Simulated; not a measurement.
# Be₂Ag and its competing phases

Method: DFT PBE, scalar-relativistic, plane waves, PAW. Settings: cutoff 420 eV, Γ-centred meshes spaced at most about 0.3 Å⁻¹, and about 0.25 Å⁻¹ or finer for metals (2π included), Gaussian smearing. No spin polarisation.

The zero of energy is the elements' standard structures at the same level; no fitted shifts are applied.

Temperature and zero-point effects are left out.

The competitors are the elements and 1 reference phase of this chemical system (from databases or known types: Be2Ag), relaxed at the same level; other known phases may be missing.

The candidate was reached from: CrB2 type (P6/mmm).

```xyz
3
Lattice="3.8854 0.0000 0.0000 -1.9427 3.3648 0.0000 0.0000 0.0000 2.6392" Properties=species:S:1:pos:R:3 pbc="T T T"
Be    0.0000    2.2432    1.3196
Be    1.9427    1.1216    1.3196
Ag    0.0000    0.0000    0.0000
```

Q: Is it stable, and against what?

A: Not stable. Its formation energy is 0.249 eV/atom. The lowest competing mixture at this composition is this:

| phase | space group | source | share of atoms | ΔE_f (eV/atom) |
| --- | --- | --- | --- | --- |
| Be | - | element | 0.6667 | 0.000 |
| Ag | - | element | 0.3333 | -0.0048 |

The lowest database cell of Ag (-0.0048) lies slightly below the reference, hence the non-zero entry.

The mixture lies at -0.002 eV/atom, and the candidate lies 0.25 eV/atom above it. The candidate matches no cell in the subsets of the Crystallography Open Database and the Materials Project at hand. The margin is far too high for a likely synthesis. The Crystallography Open Database lists this formula in another space group (No. 227).
